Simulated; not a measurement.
Here is the system:

KCr₃O₈:
```cif
data_Cr3KO8
_chemical_formula_sum 'K1 Cr3 O8'
_space_group_name_H-M_alt 'P 1'
_space_group_IT_number 1
_cell_length_a 5.08749
_cell_length_b 5.08749
_cell_length_c 7.62607
_cell_angle_alpha 86.487
_cell_angle_beta 93.513
_cell_angle_gamma 115.713
loop_
_space_group_symop_operation_xyz
  'x, y, z'
loop_
_atom_site_label
_atom_site_type_symbol
_atom_site_fract_x
_atom_site_fract_y
_atom_site_fract_z
_atom_site_occupancy
K1 K 0.00000 0.00000 0.00000 1
Cr1 Cr 0.00000 0.00000 0.50000 1
Cr2 Cr 0.36802 0.63198 0.70459 1
Cr3 Cr 0.63198 0.36802 0.29541 1
O1 O 0.21680 0.78320 0.55989 1
O2 O 0.78320 0.21680 0.44011 1
O3 O 0.68487 0.31513 0.09859 1
O4 O 0.31513 0.68487 0.90141 1
O5 O 0.77912 0.72916 0.32266 1
O6 O 0.22088 0.27084 0.67734 1
O7 O 0.72916 0.77912 0.67734 1
O8 O 0.27084 0.22088 0.32266 1
```
The run is spin-polarised; directions of the spins, atom by atom: 0 ↓ 0 0 0 0 0 0 0 0 0 0.

This is the PBEsol-relaxed structure.

Question: All from the unnamed program at the PBEsol level (PAW), unless another level is named. Give the formation energy from the elements (no fitted shifts).

Answer: -183 kJ/mol of atoms.

Question: And the smallest direct gap on the standard path?

Answer: 0.53 eV.

Question: What about the conduction-band minimum?

Answer: at Γ.

Space group C2/m. The workflow started from a Materials Project entry (that database holds measured and hypothetical structures alike); the Crystallography Open Database files this formula in space group No. 12, but the cells were not matched. Whether it is the stable phase at ambient conditions was not checked. Symmetry was held in the PBEsol relaxation; whether a distortion lowers the energy is not shown. Magnetic state: ferromagnetic, with the moment mainly on Cr1. Both collinear starts gave this same state, and antiferromagnetic order between cells, which needs a larger cell, was not tried, so it is not a proven ground state. No Hubbard U is applied. Point labels follow the primitive cell of the run. The references are the lowest solids computed at this level, not always the standard phases (solids in place of the gases).

Potentials: the earlier of the program's two PAW sets. The files were generated under PBE; for other functionals the program regenerates the frozen cores, and for LDA and PBEsol the local potential too.
